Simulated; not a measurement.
The end point of a relaxation of InSb. Space group Fm-3m (No. 225), rock salt type. Level of theory: PBEsol (plane waves to 420 eV, PAW, scalar-relativistic).

```cif
data_InSb
_chemical_formula_sum 'In1 Sb1'
_space_group_name_H-M_alt 'P 1'
_space_group_IT_number 1
_cell_length_a 4.26710
_cell_length_b 4.26710
_cell_length_c 4.26710
_cell_angle_alpha 60.000
_cell_angle_beta 60.000
_cell_angle_gamma 60.000
loop_
_space_group_symop_operation_xyz
  'x, y, z'
loop_
_atom_site_label
_atom_site_type_symbol
_atom_site_fract_x
_atom_site_fract_y
_atom_site_fract_z
_atom_site_occupancy
In1 In 0.00000 0.00000 0.00000 1
Sb1 Sb 0.50000 0.50000 0.50000 1
```

For InSb, the volume per atom is 27.47 Å³. The density is 7.15 g/cm³ and the band gap comes out as zero (metallic). The density of states at the Fermi level is about 0.66 states/eV/atom (0.05 eV Fermi–Dirac broadening, 13×13×13 k-mesh). The shortest distances is In–Sb 3.02 Å and the k-mesh is 13×13×13.

Band energies at high-symmetry points (eV from the Fermi level; labels of this space group; no spin-orbit coupling), from −5 eV up to 2.2 eV:

```tsv
point	energies
Γ	-0.16 -0.04 -0.04 -0.04
X	-4.69 -3.31 -2.24 -2.24
U	-4.18 -1.61 -0.43
K	-4.18 -1.61 -0.43
L	0.38 0.38
W	-3.72 -3.72 2.10
```

No spin polarisation in the result.

The run could not lose the symmetry of its start; a randomly shaken copy of 4 atoms returns to this structure.

The first start was generated by a random draw of sites in a space group. Materials Project lists a structure of InSb in the same space group, Fm-3m (No. 225); the sites were not compared with it, nor with measured phases. Known forms of InSb include space group No. 216.
